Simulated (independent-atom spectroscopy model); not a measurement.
X-ray reflectivity of Au / LiF / NbN / Ni / Si

Model calculation of the specular X-ray reflectivity by Parratt recursion with Névot-Croce roughness and Henke factors; no beam divergence or background; θ is the grazing angle of incidence, not 2θ. Photon energy 8047.8 eV; layers from the top.

```csv
layer,density (g/cm³),thickness (nm),roughness of its top (nm)
Au,18.12,4.67,0.87
LiF,2.36,2.56,0.7
NbN,7.49,13.5,0.28
Ni,8.05,6.74,0.92
Si,2.33,substrate,0.59
```

(θ (°), log₁₀ R): (0.090, -0.02), (0.130, -0.03), (0.170, -0.04), (0.210, -0.05), (0.250, -0.06), (0.290, -0.07), (0.330, -0.10), (0.370, -0.18), (0.410, -0.44), (0.450, -0.40), (0.490, -0.59), (0.530, -0.48), (0.570, -0.59), (0.610, -0.78), (0.650, -0.77), (0.690, -0.84), (0.730, -1.08), (0.770, -1.30), (0.810, -1.35), (0.850, -1.52), (0.890, -1.94), (0.930, -2.40), (0.970, -2.49), (1.010, -2.71), (1.050, -3.06), (1.090, -3.19), (1.130, -3.46), (1.170, -3.31), (1.210, -2.86), (1.250, -2.76), (1.290, -2.96), (1.330, -3.27), (1.370, -3.20), (1.410, -3.13), (1.450, -3.35), (1.490, -3.92), (1.530, -4.24), (1.570, -4.04), (1.610, -4.30), (1.650, -5.67), (1.690, -4.79), (1.730, -4.48), (1.770, -4.79), (1.810, -5.38), (1.850, -4.69), (1.890, -4.45), (1.930, -4.56), (1.970, -4.96), (2.010, -5.35), (2.050, -5.02)

The reflectivity stays below one half from 0.41° on. Away from its ends the grid shows 8 minima deeper than 0.02 in log₁₀ R, and log₁₀ R is -5.0 at 2.05°.
